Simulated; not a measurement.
**How far is this NbHg3Sb4 from the hull?**

Method: DFT PBE, scalar-relativistic, plane waves, PAW. All cells share a 420 eV cutoff and Γ-centred k meshes spaced about 0.3 Å⁻¹ or finer (0.25 for metals, 2π included). No spin polarisation.

Formation energies are uncorrected and refer to the elements' standard structures at the same level. The references include crystalline Hg.

All energies are static (0 K, no zero-point motion). Spin–orbit coupling, which can matter for Hg and Sb, is left out.

The competitors are the elements and 5 reference phases of this chemical system (from databases or known types: Hg3Sb, HgSb, Nb3Sb, Nb5Sb4, NbSb2), relaxed at the same level; other known phases may be missing.

The candidate was reached from: random cell.

```
Nb Hg Sb
1.0
     8.28973    0.00000    0.00000
     0.00000    8.28973    0.00000
     0.00000    0.00000    3.53237
Nb Hg Sb
1 3 4
Direct
  0.00000 0.00000 0.00000
  0.00000 0.50000 0.00000
  0.50000 0.00000 0.00000
  0.50000 0.50000 0.50000
  0.80694 0.80694 0.50000
  0.19306 0.19306 0.50000
  0.19306 0.80694 0.50000
  0.80694 0.19306 0.50000
```

Question: Is it stable, and against what?

Answer: Not stable. Its formation energy is 0.110 eV/atom. The lowest competing mixture at this composition is this:

```tsv
phase	space group	source	share of atoms	ΔE_f (eV/atom)
Hg	-	element	0.3750	-0.0188
Sb	-	element	0.2500	-0.0015
NbSb2	C2/m (No. 12)	Materials Project	0.3750	-0.269
```

The lowest database cells of Hg (-0.0188) and Sb (-0.0015) lie slightly below the reference, hence the non-zero entries.

The mixture lies at -0.108 eV/atom, and the candidate lies 0.22 eV/atom above it. The margin is far too high for a likely synthesis.
